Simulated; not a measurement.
A starting guess for Ni:

```
CELL_PARAMETERS angstrom
      2.49184     0.00000     0.00000
      0.00000     2.49184     0.00000
      0.00000     0.00000     3.52400
ATOMIC_POSITIONS crystal
  Ni 0.00000 0.00000 0.00000
  Ni 0.50000 0.50000 0.50000
```

Spin-polarised; directions of the starting spins, atom by atom: ↑ ↓.

**Question.** What pressure does plane-wave PAW PBEsol find here?

**Answer.** -11.7 GPa.

**Question.** Cell and atoms are relaxed under the start's symmetry. What changes?

**Answer.** The volume shrinks by 5.6 % and the energy changes by -24 meV/atom; the cell ends very slightly tetragonal (space group I4/mmm), which is numerical noise and no real distortion: without moments, fcc Ni is cubic (Fm-3m). Structure at the end of this first relaxation, without moments and on a 13 × 13 × 9 k-mesh:
```
CELL_PARAMETERS angstrom
      2.44321     0.00000     0.00000
      0.00000     2.44321     0.00000
      0.00000     0.00000     3.45965
ATOMIC_POSITIONS crystal
  Ni 0.00000 0.00000 0.00000
  Ni 0.50000 0.50000 0.50000
```

The cell was relaxed with PBEsol under the symmetry of its start. The workflow began spin-polarised and lost its moments. Textbook magnetic order: ferromagnetic.

Potentials: the later of the program's two PAW sets.
